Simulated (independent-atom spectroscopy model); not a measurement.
Model calculation of the specular X-ray reflectivity by Parratt recursion with Névot-Croce roughness and Henke factors; no beam divergence or background; θ is the grazing angle of incidence, not 2θ. Photon energy 8047.8 eV (λ = 1.5406 Å).

Question: A film of NbN lies on Si (density 2.33 g/cm³, roughness 0.61 nm). What thickness, density and surface roughness give this curve?

| θ (°) | log₁₀ R |
| --- | --- |
| 0.07 | -0.01 |
| 0.09 | -0.01 |
| 0.11 | -0.01 |
| 0.13 | -0.02 |
| 0.15 | -0.02 |
| 0.17 | -0.02 |
| 0.19 | -0.03 |
| 0.21 | -0.03 |
| 0.23 | -0.04 |
| 0.25 | -0.04 |
| 0.27 | -0.05 |
| 0.29 | -0.06 |
| 0.31 | -0.07 |
| 0.33 | -0.09 |
| 0.35 | -0.12 |
| 0.37 | -0.24 |
| 0.39 | -0.63 |
| 0.41 | -0.66 |
| 0.43 | -1.25 |
| 0.45 | -0.98 |
| 0.47 | -1.08 |
| 0.49 | -1.72 |
| 0.51 | -1.48 |
| 0.53 | -1.30 |
| 0.55 | -1.59 |
| 0.57 | -2.23 |
| 0.59 | -1.82 |
| 0.61 | -1.63 |
| 0.63 | -1.83 |
| 0.65 | -2.46 |
| 0.67 | -2.33 |
| 0.69 | -1.96 |
| 0.71 | -1.98 |
| 0.73 | -2.38 |
| 0.75 | -2.93 |
| 0.77 | -2.43 |
| 0.79 | -2.20 |
| 0.81 | -2.33 |
| 0.83 | -2.82 |
| 0.85 | -3.14 |
| 0.87 | -2.62 |
| 0.89 | -2.46 |
| 0.91 | -2.62 |
| 0.93 | -3.14 |
| 0.95 | -3.35 |
| 0.97 | -2.84 |
| 0.99 | -2.70 |
| 1.01 | -2.86 |
| 1.03 | -3.37 |
| 1.05 | -3.58 |

Answer: The curve was made with thickness 40.8 nm, density 7.35 g/cm³ and roughness 0.49 nm. In a fit the fringe spacing fixes the thickness, the fringe contrast, and the critical angle where the film's is the higher one, the density, and the decay at high angle the roughness. Three successive clear minima on this grid, from 0.75° to 0.95°, give λ/(2Δsin θ) ≈ 44 nm without a refraction correction.
